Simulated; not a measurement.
CaIn2 (P6_3/mmc), relaxed with PBE (plane waves, PAW): a = 4.9633 Å, b = 4.9633 Å, c = 7.8058 Å, α = 90.00°, β = 90.00°, γ = 120.00°.

```
Quantity        Result
--------------  ------
ΔH_f (eV/atom)   -0.45
```

Problem. The same phase is relaxed and computed with r²SCAN in the same code. What are the cell and these values now?

Solution. a = b = 4.901 Å, c = 7.798 Å, α = β = 90.00°, γ = 120.00°.

ΔH_f (eV/atom): -0.59

Standing as an ambient phase not checked: CaIn2, P6_3/mmc (Ca on 2b, In on 4f). All cells were relaxed under the symmetry of their starts (and spin orders); stability against distortions was not tested throughout. Scalar-relativistic: spin–orbit coupling is off unless named, which matters more the heavier the elements.

Potentials: the later of the program's two PAW sets.

The program is a plane-wave DFT code.

Formation energies count from the lowest solids of the elements computed at the same level, not from gases.
